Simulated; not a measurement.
Computed with DFT PBE, scalar-relativistic, plane waves, PAW. All cells share a 420 eV cutoff and Γ-centred k meshes spaced at most about 0.3 Å⁻¹ (about 0.25 or finer for metals, 2π included). No spin polarisation in the final relaxations.

Each of these unrelaxed guesses is relaxed in cell and atoms within its symmetry. A guess keeps its type if space group and coordination stay and the shape of the cell changes little (axis ratios within about 15 %, angles within 6°); the volume may change.

1. Lu2Si2P

```
Lu Si P
1.0
     4.80884    0.00000    0.00000
     0.00000    4.85019    0.00000
     0.00000    0.00000    4.88968
Lu Si P
2 2 1
Direct
  0.00000 0.50000 0.50000
  0.50000 0.50000 0.00000
  0.00000 0.00000 0.50000
  0.50000 0.50000 0.50000
  0.00000 0.00000 0.00000
```

2. ZnO

```
Zn O
1.0
     4.06340    0.00000    0.00000
     0.00000    2.48132    0.00000
     0.00000    0.00000    4.41445
Zn O
2 2
Direct
  0.25000 0.00000 0.17052
  0.75000 0.00000 0.82948
  0.25000 0.50000 0.68047
  0.75000 0.50000 0.31953
```

3. YTaSe4

```
Y Ta Se
1.0
     0.00000    4.26849    4.26849
     4.26849    0.00000    4.26849
     4.26849    4.26849    0.00000
Y Ta Se
1 1 4
Direct
  0.00000 0.00000 0.00000
  0.75000 0.75000 0.75000
  0.87565 0.37478 0.37478
  0.37478 0.37478 0.87565
  0.37478 0.37478 0.37478
  0.37478 0.87565 0.37478
```

Q: Which guesses survive the relaxation?

A: Guesses 1 and 3 keep their type.

```
guess  kept  start group  end group  V start (Å³/atom)  V end  b/a and c/a, end over start  nearest neighbours start  nearest neighbours end
    1   yes         Pmmm       Pmmm               22.8   28.0                   1.01, 1.02         Lu 2/4, P 2, Si 4       Lu 2/4, P 2, Si 4
    2    no         Pmma       Cmmm               11.1   14.3                            -               O 12, Zn 12               O 4, Zn 4
    3   yes        F-43m      F-43m               25.9   21.4                   1.00, 1.00         Se 6, Ta 16, Y 16       Se 6, Ta 16, Y 16
```

Neighbours count within 15 % of an atom's shortest distance; end groups are read at 0.02 Å (0.05 Å in metals).

No dispersion correction is applied, so the spacing and binding between layers, chains or molecules are poorly described (ZnO Cmmm). These runs have no spin–orbit coupling, which can matter for Ta. A magnetic state wasn't ruled out in cells without spin, among them Lu2Si2P Pmmm. Cells relaxed within their symmetry can be saddle points.

In counts of neighbours, a slash parts the counts of unlike sites.

Run times: 3 of the runs behind this (PBE cell relaxation; inputs of 2 to 6 atoms) took 34 s to 7.4 min of wall time each, on one thread of various Arm Neoverse and Intel Xeon processors. Launch command of the longest: `dft run input.yaml --threads 1 --pin off --max-ram 2560MiB --backend cpu --events-out ev --progress --plain --runs-dir out`. The hosts were shared with other jobs. The program was a development build.
